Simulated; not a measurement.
Input:

Starting cell, YAl₃ (space group R-3m):

```
YAl3
1.0
    3.03184     1.75043     6.96692
   -3.03184     1.75043     6.96692
    0.00000    -3.50087     6.96692
Y Al
3 9
Cartesian
  0.00000   0.00000  16.33107
  0.00000   0.00000   4.56970
  0.00000   0.00000   0.00000
  0.00000   1.56255  11.62745
  0.00000  -1.56255   9.27332
 -1.35321  -0.78128  11.62745
  1.35321   0.78128   9.27332
  1.35321  -0.78128  11.62745
 -1.35321   0.78128   9.27332
  0.00000   1.75043   6.96692
  1.51592   0.87522  13.93384
 -1.51592   0.87522  13.93384
```

The atoms are displaced by Q × the pattern below (from a DFPT mode at Γ, largest move 1; Q in Å), at fixed cell.

```csv
atom,x,y,z
Y1,0.000,0.000,-0.396
Y2,0.000,0.000,-0.396
Y3,0.000,0.000,-0.680
Al4,0.000,0.395,0.919
Al5,0.000,0.395,0.919
Al6,-0.342,-0.197,0.919
Al7,-0.342,-0.197,0.919
Al8,0.342,-0.197,0.919
Al9,0.342,-0.197,0.919
Al10,0.000,0.594,-0.220
Al11,-0.514,-0.297,-0.220
Al12,0.514,-0.297,-0.220
```

Computed with LDA (plane waves to 420 eV, PAW, scalar-relativistic). k mesh 8×8×8 (Γ-centred), Fermi-Dirac smearing 0.05 eV. The energy includes the smearing's −TS. With partly filled bands, energies and forces of such displacements shift with the k mesh and the smearing. This structure of YAl3 comes from the Materials Project and wasn't matched to a measured cell, so whether it has been observed is unchecked. YAl3 is run without spin polarisation. YAl3 was relaxed with its symmetry unable to fall. The zero of ΔE is the undisplaced structure.

The scan covers Q from -0.180 to 0.180 Å in 13 points.

Is the energy the same for equal positive and negative displacements?

Even: the same for both signs.

Which space group does the distorted structure have?

R3m (No. 160), lowered from R-3m.

What is the energy change at Q = 0.180 Å?

1024 meV/cell.

What harmonic wavenumber does the curvature at Q = 0 give?

251 cm⁻¹.

(A displaced cell: forces are minus the slopes of the energy, force constants its curvatures, and phonons follow from these.)
